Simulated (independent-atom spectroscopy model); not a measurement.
Simulated without chemical shifts from Dirac-Slater cross sections, dipole angular factors and TPP-2M paths; analyser transmission is flat. The TPP-2M gap parameter is set to 0, which shortens the paths if the solid is an insulator. At this photon energy non-dipole terms are ignored and TPP-2M is extrapolated. Listed are full shells bound by more than 14 eV, with kinetic energy above 150 eV and area above 1 % of the strongest (a doublet is listed only if both partners pass the cuts on binding and kinetic energy, and then whole if its stronger partner passes 1 %); Auger lines and the 2s levels of N, O and F are left out, and shallow levels are bands in real solids. Conditions: photon energy 2984.3 eV, 54.7° between source and analyser; density 4.528 g/cm³.

Task: Which composition gives this spectrum?

| binding energy (eV) | relative intensity |
| --- | --- |
| 22.6 | 1.1 |
| 28.7 | 0.58 |
| 52.7 | 3.6 |
| 72.6 | 3.6 |
| 91.3 | 2.6 |
| 117.8 | 9.8 |
| 150.5 | 13.9 |
| 284.1 | 7.6 |
| 322.4 | 3.9 |
| 396.0 | 3.2 |
| 706.8 | 16.4 |
| 719.9 | 8.6 |
| 844.6 | 13.7 |
| 1241.1 | 35.2 |
| 1276.9 | 24.7 |
| 1559.0 | 100.0 |
| 1611.0 | 19.9 |
| 1768.0 | 8.8 |
| 1968.0 | 5.4 |

In this model the signal per atom, relative to the largest, is 1.00 for the peak at 1241.1, 0.233 for the peak at 706.8, 0.284 for the peak at 1559.0.

A. TbAlFe
B. TbAl₈Fe₄
C. TbAl₁₀Fe₂
D. TbAl₄Fe₈

Result: C. Assignments: 22.6 Tb 5p3/2, 28.7 Tb 5p1/2, 52.7 Fe 3p, 72.6 Al 2p, 91.3 Fe 3s, 117.8 Al 2s, 150.5 Tb 4d, 284.1 Tb 4p3/2, 322.4 Tb 4p1/2, 396.0 Tb 4s, 706.8 Fe 2p3/2, 719.9 Fe 2p1/2, 844.6 Fe 2s, 1241.1 Tb 3d5/2, 1276.9 Tb 3d3/2, 1559.0 Al 1s, 1611.0 Tb 3p3/2, 1768.0 Tb 3p1/2, 1968.0 Tb 3s. Intensity over signal per atom gives Tb 35.2/1.00 ≈ 35, Fe 16.4/0.233 ≈ 70, Al 100.0/0.284 ≈ 350, in the ratio 1 : 2 : 10.
